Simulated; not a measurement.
LaF₃ (space group P6_3/mmc)

```
LaF3
1.0
    4.07650     0.00000     0.00000
   -2.03825     3.53035     0.00000
    0.00000     0.00000     7.20695
La F
2 6
Direct
  0.66667   0.33333   0.25000
  0.33333   0.66667   0.75000
  0.33333   0.66667   0.41900
  0.66667   0.33333   0.58100
  0.66667   0.33333   0.91900
  0.33333   0.66667   0.08100
  0.00000   0.00000   0.75000
  0.00000   0.00000   0.25000
```

All values below come from LDA (plane waves to 420 eV, PAW, scalar-relativistic). DFPT wavenumbers on a 8×8×4 k mesh, in cm⁻¹; i marks imaginary ones, q is in fractions of the reciprocal vectors of the cell shown, and the three acoustic modes at Γ are left out. The non-analytic (LO-TO) term is not included, so polar modes at Γ have their transverse values. LaF3 is run without spin polarisation. LaF3 was relaxed with its symmetry unable to fall. This is one of several known forms of LaF3; the measured ambient cells at hand have space group No. 165.

**Question.** Does any mode at Γ, M = (0.5, 0.0, 0.0), A = (0.0, 0.0, 0.5), L = (0.5, 0.0, 0.5) come out imaginary?

**Answer.** Unstable at this level: the lowest mode is 38i cm⁻¹ at M = (0.5, 0.0, 0.0).

**Question.** List the wavenumbers at Γ, M = (0.5, 0.0, 0.0), A = (0.0, 0.0, 0.5), L = (0.5, 0.0, 0.5), with degeneracies.

**Answer.** 
```
q                                                                                                                      wavenumbers (cm⁻¹)
-------------------  --------------------------------------------------------------------------------------------------------------------
Γ                                  71 (×2), 129, 134, 149 (×2), 163 (×2), 237, 245 (×2), 249, 261 (×2), 272, 385 (×2), 387 (×2), 410, 463
M = (0.5, 0.0, 0.0)   38i, 22, 61, 83, 103, 130, 143, 149, 176, 187, 204, 209, 247, 262, 276, 281, 292, 295, 345, 371, 378, 416, 432, 471
A = (0.0, 0.0, 0.5)                                         47 (×4), 116 (×2), 157 (×4), 195 (×2), 252 (×4), 340 (×2), 386 (×4), 466 (×2)
L = (0.5, 0.0, 0.5)  45 (×2), 71 (×2), 121 (×2), 141 (×2), 182 (×2), 198 (×2), 269 (×2), 278 (×2), 306 (×2), 374 (×2), 376 (×2), 451 (×2)
```
